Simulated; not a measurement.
Input file for the program:

Input:
```yaml
crystal:
  lattice:
    - [0.0, 3.1710197063, 3.1710197063]
    - [3.1710197063, 0.0, 3.1710197063]
    - [3.1710197063, 3.1710197063, 0.0]
  atoms:
    - { symbol: Li, position: [0.25, 0.25, 0.25] }
    - { symbol: Li, position: [0.0, 0.0, 0.0] }
    - { symbol: Al, position: [0.75, 0.75, 0.75] }
    - { symbol: Al, position: [0.5, 0.5, 0.5] }
kpoints:
  mp_grid: { grid: [11, 11, 11] }
hamiltonian:
  xc: r2scan
  pseudopotentials: { kind: paw }
scf:
  occupations: { method: gaussian, width: 0.1 }
relax:
  f_tol: 0.01
  max_steps: 60
  cell: { stress_tol: 0.015 }
output: { eigenvalues: true }
```

Output (shortened):

```
Pseudopotential: Li, paw, valence charge 3
Pseudopotential: Al, paw, valence charge 3
Functional definition: r2SCAN
Crystal: 4 atoms, lattice volume = 63.772 Å³
Basis set: ecut = 500 eV, 1639 PW (Γ), exchange–correlation on 144×144×144 points (64 copies of the dense FFT grid, shifted against one another)
Bands: 10, of which v1, the nominal top of the filled ones, is band 6 counted from 1 (5 counted from 0)
Symmetry: 48 space group operations
Space group: Fd-3m (ITA 227), of the structure as read, at distance tolerance 4.0e-5 Å
k-points: 56 of 1331
SCF iter   1: F=—  HF=-1491.817497 eV  |F-HF|=—  |Δ(HF+E_count)|=         —  Δρ=2.53e-3  dr2=2.34e-3  dr2_τ=9.66e-3  ethr=1.77e-3  ⟨swp⟩=5.2  Hψ=3928  notcnv=0
preconditioner: auto → Kerker (q_TF=auto, 2.065 Å⁻¹)
SCF iter   2: F=—  HF=-1491.862630 eV  |F-HF|=—  |Δ(HF+E_count)|=   4.51e-2  Δρ=1.81e-3  dr2=2.27e-3  dr2_τ=1.56e-5  ethr=1.95e-5  ⟨swp⟩=2.0  Hψ=1568  notcnv=0
SCF iter   3: F=—  HF=-1491.865713 eV  |F-HF|=—  |Δ(HF+E_count)|=   3.08e-3  Δρ=6.67e-4  dr2=5.33e-4  dr2_τ=5.03e-6  ethr=1.89e-5  ⟨swp⟩=2.0  Hψ=786  notcnv=0
SCF iter   4: F=—  HF=-1491.865972 eV  |F-HF|=—  |Δ(HF+E_count)|=   2.59e-4  Δρ=1.61e-4  dr2=2.98e-5  dr2_τ=2.62e-7  ethr=4.45e-6  ⟨swp⟩=2.0  Hψ=784  notcnv=0
SCF iter   5: F=—  HF=-1491.866008 eV  |F-HF|=—  |Δ(HF+E_count)|=   3.56e-5  Δρ=4.54e-5  dr2=1.97e-6  dr2_τ=2.56e-8  ethr=2.49e-7  ⟨swp⟩=2.0  Hψ=788  notcnv=0
SCF iter   6: F=-1491.866012 eV  HF=-1491.866012 eV  |F-HF|=1.09e-7  |Δ(HF+E_count)|=   3.96e-6  Δρ=6.76e-6  dr2=2.13e-8  dr2_τ=3.61e-10  ethr=8.33e-10  ⟨swp⟩=4.0  Hψ=3083  notcnv=0
SCF 1 converged in 6 iterations: F = -1491.866012 eV  dr2 = 2.13e-8
relax step   1: F+E_penalty+E_count = -1491.86601170 eV  Δ(F+E_penalty+E_count) = +0.000e0 eV  max|allowed force component| = 1.634e-17 eV/Å  Δτ_max = 0.0000 Å  P = +0.026 GPa  Ω = 63.772 Å³  (6 SCF iters, dr2 threshold 1.00e-7 eV, accepted)
Crystal: 4 atoms, lattice volume = 63.812 Å³
iter 1 solved again at ethr=1.11e-9 eV; its pass at ethr=3.10e-3 eV (dr2=1.33e-7 eV) is discarded
SCF iter   1: F=—  HF=-1491.866012 eV  |F-HF|=—  |Δ(HF+E_count)|=         —  Δρ=1.23e-5  dr2=1.47e-7  dr2_τ=1.30e-7  ethr=1.11e-9  ⟨swp⟩=2.1  Hψ=4032  notcnv=0
preconditioner: auto → Kerker (q_TF=auto, 2.065 Å⁻¹)
SCF iter   2: F=—  HF=-1491.866013 eV  |F-HF|=—  |Δ(HF+E_count)|=   6.56e-7  Δρ=7.94e-6  dr2=4.79e-8  dr2_τ=8.62e-10  ethr=1.11e-9  ⟨swp⟩=2.0  Hψ=904  notcnv=0
SCF iter   3: F=—  HF=-1491.866013 eV  |F-HF|=—  |Δ(HF+E_count)|=   3.01e-8  Δρ=2.31e-6  dr2=6.62e-9  dr2_τ=8.95e-11  ethr=3.99e-10  ⟨swp⟩=2.0  Hψ=783  notcnv=0
SCF iter   4: F=—  HF=-1491.866013 eV  |F-HF|=—  |Δ(HF+E_count)|=   5.88e-9  Δρ=1.21e-6  dr2=2.15e-9  dr2_τ=7.11e-12  ethr=1.38e-11  ⟨swp⟩=4.0  Hψ=1686  notcnv=0
SCF iter   5: F=-1491.866013 eV  HF=-1491.866013 eV  |F-HF|=1.35e-10  |Δ(HF+E_count)|=   1.81e-9  Δρ=4.71e-7  dr2=2.93e-10  dr2_τ=1.82e-12  ethr=1.38e-11  ⟨swp⟩=4.0  Hψ=1683  notcnv=0
SCF 2 converged in 5 iterations: F = -1491.866013 eV  dr2 = 2.93e-10
relax step   2: F+E_penalty+E_count = -1491.86601280 eV  Δ(F+E_penalty+E_count) = -1.097e-6 eV  max|allowed force component| = 6.187e-17 eV/Å  Δτ_max = 0.0000 Å  P = -0.006 GPa  Ω = 63.812 Å³  energy of the carried Pulay correction = -1.434e-6 eV  (5 SCF …
Crystal: 4 atoms, lattice volume = 63.812 Å³
iter 1 solved again at ethr=3.80e-9 eV; its pass at ethr=3.10e-3 eV (dr2=4.56e-7 eV) is discarded
SCF iter   1: F=—  HF=-1491.866015 eV  |F-HF|=—  |Δ(HF+E_count)|=         —  Δρ=5.04e-7  dr2=2.76e-10  dr2_τ=1.18e-11  ethr=3.80e-9  ⟨swp⟩=3.1  Hψ=5545  notcnv=0
preconditioner: auto → Kerker (q_TF=auto, 2.065 Å⁻¹)
SCF iter   2: F=—  HF=-1491.866015 eV  |F-HF|=—  |Δ(HF+E_count)|=   1.10e-9  Δρ=3.72e-7  dr2=1.79e-10  dr2_τ=7.57e-13  ethr=2.30e-12  ⟨swp⟩=2.5  Hψ=913  notcnv=0
SCF iter   3: F=—  HF=-1491.866015 eV  |F-HF|=—  |Δ(HF+E_count)|=  1.17e-10  Δρ=1.37e-7  dr2=1.05e-11  dr2_τ=3.61e-13  ethr=1.49e-12  ⟨swp⟩=2.0  Hψ=786  notcnv=0
SCF iter   4: F=-1491.866015 eV  HF=-1491.866015 eV  |F-HF|=2.73e-12  |Δ(HF+E_count)|=  2.21e-11  Δρ=5.41e-8  dr2=1.34e-12  dr2_τ=3.80e-14  ethr=1.00e-12  ⟨swp⟩=4.2  Hψ=1870  notcnv=0
SCF 3 converged in 4 iterations: F = -1491.866015 eV  dr2 = 1.34e-12
relax step   3: F+E_penalty+E_count = -1491.86601515 eV  Δ(F+E_penalty+E_count) = -2.351e-6 eV  max|allowed force component| = 4.857e-17 eV/Å  Δτ_max = 0.0000 Å  P = -0.006 GPa  Ω = 63.812 Å³  stress off target by 5.96e-3 GPa  SCF on the basis re-selected at …
basis re-selected at this cell: Δ(F+E_penalty+E_count) = -2.351e-6 eV, ΔP =  0.000 GPa vs the last step
the relaxation is at rest under the 48 symmetry operations that the run kept from its start: a minimum is not shown …
SCF converged after 4 iterations
Stability not checked: this state was not tested for a lower state beside it, because too few of the mixer's solves of this state at the end of the SCF gave a …
Free energy (F): -1491.866015 eV
Harris-Foulkes:  -1491.866015 eV  (|F-HF|=2.73e-12)
Internal energy: -1491.861886 eV  (E = F + TS)
E sigma→0 (E₀):  -1491.863950 eV
Entropy (-TS):   -0.004130 eV (-1.032 meV/atom)
Fermi energy:    5.571174 eV
--- Per-component energies (eV) ---
  E_band       = -161.925801
  E_kinetic    = 88.760352
  E_local      = -227.205991  (includes V_loc(G=0)·N_el)
  E_nonlocal   = -46.626228
  E_hartree    = 74.131464
  E_xc         = -93.154694
  E_vxc        = -90.034752  (∫ρ·V_xc dr)
  E_paw        = -990.244283  (= ΣΔE_a)
  E_vpaw       = -39.024325  (= ΣTr[D̂ρ^β])
  E_aug_tail   = -0.000188  (compensation charges beyond the density's cutoff)
  E_vtau       = 3.942400  (kinetic-family band-sum trace: ∫τ·v_τ [+ j·A + Jᵃ·Aᵃ] dr)
  E_ewald      = -297.402102
  E_core_change = -0.120216  (= ΣΔE_core)
  E_smearing   = -0.004130  (= −TS)
  E_closure    = 0.000000  (closes the sum)
  Σ components = -1491.866015   (vs F -1491.866015, Δ=0.00e0)
  [band-id]    e_kinetic+e_local+e_nonlocal+2·e_hartree+e_vxc+e_vpaw+e_augmentation_tail+e_vtau = -161.925804   (vs E_band -161.925801, Δ=-2.39e-6)
--- Forces (eV/Å), atoms counted from 1 ---
  atom   1  Li     0.00000000     0.00000000     0.00000000
  atom   2  Li     0.00000000     0.00000000     0.00000000
  atom   3  Al     0.00000000     0.00000000     0.00000000
  atom   4  Al     0.00000000     0.00000000     0.00000000
  max |Σ_I F_I| component: 9.25e-18 eV/Å
--- Stress (GPa, compression-positive) ---
       -0.005959       0.000000       0.000000
        0.000000      -0.005959       0.000000
        0.000000       0.000000      -0.005959
  P = ⅓ Tr σ = -0.0060 GPa (-0.060 kbar)
--- Band table (eV; the first three rows and the last of 56) ---
  k-point 0: bands = ["-43.0746", "-43.0360", "-3.9425", "5.8920", "5.8920", "5.8920", "6.3812", "6.3812", "6.3812", "8.7915"]
  k-point 1: bands = ["-43.0740", "-43.0365", "-3.8624", "4.6839", "5.5213", "5.5213", "6.8543", "6.8543", "7.0368", "9.3132"]
  k-point 2: bands = ["-43.0723", "-43.0382", "-3.6250", "3.2291", "5.1227", "5.1227", "7.0990", "7.2987", "7.2987", "8.8752"]
  k-point 55: bands = ["-43.0569", "-43.0533", "-0.9012", "-0.2932", "1.6790", "2.2011", "7.3394", "8.3921", "8.9957", "9.1431"]
--- Relaxed structure (2 steps of the walk, 2 accepted, 1 SCFs on fresh bases) ---
  F+E_penalty+E_count = -1491.86601515 eV   max|allowed force component| = 4.857e-17 eV/Å   (the final SCF, on the basis selected at the relaxed cell)
  cell:  # Å, volume = 63.8117 Å³
    - [0.0, 3.1716860080170655, 3.1716860080170655]
    - [3.1716860080170655, 0.0, 3.1716860080170655]
    - [3.1716860080170655, 3.1716860080170655, 0.0]
  atoms:
    - { symbol: Li, position: [0.25, 0.25, 0.25] }
    - { symbol: Li, position: [0.0, 0.0, 0.0] }
    - { symbol: Al, position: [0.75, 0.75, 0.75] }
    - { symbol: Al, position: [0.5, 0.5, 0.5] }
```

Cost: around 10 core-seconds (rough) on shared cores.

The first step of the workflow began from a Materials Project structure. This is LiAl in the NaTl-type (B32) structure, a known ambient Zintl phase: Li and Al order on the sites of a bcc lattice, so with both taken as one species the cell has the higher symmetry Im-3m. The r²SCAN relaxation kept the symmetry of its start; whether a distortion lowers the energy is not shown.

Potentials: the later of the program's two PAW sets.

The program is a plane-wave DFT code.
